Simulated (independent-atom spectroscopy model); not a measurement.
## X-ray reflectivity of CuO / ZnO / WO₃ / Ti / SiO₂

Calculated: specular X-ray reflectivity by Parratt recursion with Névot-Croce roughness and Henke factors; no beam divergence or background; θ is the grazing angle of incidence, not 2θ. Photon energy 8047.8 eV; layers from the top.

```
layer  density (g/cm³)  thickness (nm)  roughness of its top (nm)
  CuO             5.41            13.8                       0.41
  ZnO             5.03              30                       0.53
  WO₃             6.51            4.94                       0.88
   Ti             4.36            35.5                        0.9
 SiO₂              2.2       substrate                        0.5
```

| θ (°) | log₁₀ R |
| --- | --- |
| 0.06 | 0.00 |
| 0.07 | 0.00 |
| 0.08 | 0.00 |
| 0.09 | 0.00 |
| 0.1 | -0.01 |
| 0.11 | -0.01 |
| 0.12 | -0.01 |
| 0.13 | -0.01 |
| 0.14 | -0.01 |
| 0.15 | -0.01 |
| 0.16 | -0.01 |
| 0.17 | -0.01 |
| 0.18 | -0.01 |
| 0.19 | -0.01 |
| 0.2 | -0.01 |
| 0.21 | -0.01 |
| 0.22 | -0.02 |
| 0.23 | -0.02 |
| 0.24 | -0.02 |
| 0.25 | -0.02 |
| 0.26 | -0.02 |
| 0.27 | -0.03 |
| 0.28 | -0.03 |
| 0.29 | -0.04 |
| 0.3 | -0.06 |
| 0.31 | -0.12 |
| 0.32 | -0.51 |
| 0.33 | -0.34 |
| 0.34 | -0.47 |
| 0.35 | -0.84 |
| 0.36 | -1.04 |
| 0.37 | -0.95 |
| 0.38 | -0.77 |
| 0.39 | -0.87 |
| 0.4 | -1.37 |
| 0.41 | -1.86 |
| 0.42 | -1.45 |
| 0.43 | -1.38 |
| 0.44 | -1.38 |
| 0.45 | -1.34 |

The reflectivity stays below one half from 0.32° on. Away from its ends the grid shows 3 minima deeper than 0.02 in log₁₀ R, and log₁₀ R is -1.3 at 0.45°.
